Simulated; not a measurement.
A plane-wave DFT run (scalar-relativistic PAW potentials unless the input names others): input and command.

```yaml
crystal:
  lattice:
    - [3.8612450216, 0.0, 0.0]
    - [-1.9306225108, 3.3439362789, 0.0]
    - [0.0, 0.0, 10.0288465528]
  atoms:
    - { symbol: Ca, position: [0.0, 0.0, 0.0] }
    - { symbol: Ca, position: [0.0, 0.0, 0.5] }
    - { symbol: Pb, position: [0.3333333333, 0.6666666667, 0.25] }
    - { symbol: Pb, position: [0.6666666667, 0.3333333333, 0.75] }
basis:
  ecutwfc: 420
kpoints:
  mp_grid: { grid: [12, 12, 6] }
hamiltonian:
  xc: pbe
scf:
  occupations: { method: gaussian, width: 0.1 }
  max_iter: 50
output:
  forces: true
  eigenvalues: true
  stress: true
total_charge: -6
```

```bash
dft run input.yaml --threads 1 --pin off --max-ram 2560MiB --backend cpu --events-out ev --progress --plain --runs-dir out
```

Abridged log:
```
Basis set: ecut = 420 eV, 2541 PW (Γ), exchange–correlation on 54×54×144 points (8 copies of the dense FFT grid, shifted against one another)
Bands: 33, of which v1, the nominal top of the filled ones, is band 27 counted from 1 (26 counted from 0)
Symmetry: 24 space group operations
k-points: 76 of 864
SCF iter   1: F=—  HF=-27435.922878 eV  |F-HF|=—  |Δ(HF+E_count)|=         —  Δρ=2.61e-1  dr2=1.15e2  ethr=1.77e-3  ⟨swp⟩=11.2  Hψ=16220  notcnv=0  defer=1
SCF iter   2: F=—  HF=-27401.125178 eV  |F-HF|=—  |Δ(HF+E_count)|=    3.48e1  Δρ=9.33e-2  dr2=2.13e1  ethr=1.77e-3  ⟨swp⟩=4.5  Hψ=7733  notcnv=0  defer=99
SCF iter   3: F=—  HF=-27394.513009 eV  |F-HF|=—  |Δ(HF+E_count)|=    6.61e0  Δρ=3.10e-2  dr2=2.27e0  ethr=1.77e-3  ⟨swp⟩=4.6  Hψ=6943  notcnv=0  defer=100
SCF iter   4: F=—  HF=-27394.144221 eV  |F-HF|=—  |Δ(HF+E_count)|=   3.69e-1  Δρ=7.16e-3  dr2=8.40e-2  ethr=1.77e-3  ⟨swp⟩=3.5  Hψ=5907  notcnv=0  defer=106
SCF iter   5: F=—  HF=-27394.120224 eV  |F-HF|=—  |Δ(HF+E_count)|=   2.40e-2  Δρ=2.11e-3  dr2=6.43e-3  ethr=1.56e-4  ⟨swp⟩=2.4  Hψ=4350  notcnv=0  defer=104
SCF iter   6: F=—  HF=-27394.119153 eV  |F-HF|=—  |Δ(HF+E_count)|=   1.07e-3  Δρ=6.28e-4  dr2=6.98e-4  ethr=1.19e-5  ⟨swp⟩=2.0  Hψ=3849  notcnv=0  defer=104
SCF iter   7: F=—  HF=-27394.119028 eV  |F-HF|=—  |Δ(HF+E_count)|=   1.25e-4  Δρ=1.71e-4  dr2=4.21e-5  ethr=1.29e-6  ⟨swp⟩=2.4  Hψ=3395  notcnv=0  defer=104
SCF iter   8: F=—  HF=-27394.119019 eV  |F-HF|=—  |Δ(HF+E_count)|=   8.99e-6  Δρ=3.05e-5  dr2=2.22e-6  ethr=7.79e-8  ⟨swp⟩=2.0  Hψ=3912  notcnv=0  defer=104
SCF iter   9: F=-27394.119019 eV  HF=-27394.119019 eV  |F-HF|=2.59e-8  |Δ(HF+E_count)|=   2.14e-7  Δρ=5.83e-6  dr2=6.00e-8  ethr=1.85e-10  ⟨swp⟩=12.5  Hψ=15930  notcnv=0
SCF 1 converged in 9 iterations: F = -27394.119019 eV  dr2 = 6.00e-8
SCF converged after 9 iterations
Free energy (F): -27394.119019 eV
Harris-Foulkes:  -27394.119019 eV  (|F-HF|=2.59e-8)
Internal energy: -27394.097188 eV  (E = F + TS)
E sigma→0 (E₀):  -27394.108103 eV
Entropy (-TS):   -0.021831 eV (-5.458 meV/atom)
Fermi energy:    9.484914 eV
--- Forces (eV/Å), atoms counted from 1 ---
  atom   1  Ca     0.00000000     0.00000000     0.00000000
  atom   2  Ca     0.00000000     0.00000000     0.00000000
  atom   3  Pb     0.00000000     0.00000000     0.00000000
  atom   4  Pb     0.00000000     0.00000000     0.00000000
--- Stress (GPa, compression-positive) ---
      -17.079086       0.000000       0.000000
        0.000000     -17.079086       0.000000
        0.000000       0.000000     -25.585260
  P = ⅓ Tr σ = -19.9145 GPa (-199.145 kbar)
```

Q: What is wrong with this input?

A: The fault is a net charge on a solid that should be neutral, 6 electrons a cell too many, offset by a uniform background, so that energy and pressure hang on that convention (total_charge: not typed → -6, the first being the value of the sound run). Setting it back cures it. The run converged all the same, with a total energy on another zero, pressure -19.91 GPa (with the neutralising background of the charged cell), largest force 0.000 eV/Å, no gap on the mesh, so convergence alone doesn't show that an input is right. A reference run on usual settings, whose relaxation ended at this geometry, converged, and the end of its own relaxation has pressure 0.00 GPa, largest force 0.000 eV/Å, no gap on the mesh.

It took 20 s on 1 thread of Intel(R) Xeon(R) Platinum 8375C CPU @ 2.90GHz (Ice Lake), with other jobs on the host, peak memory 0.56 GiB.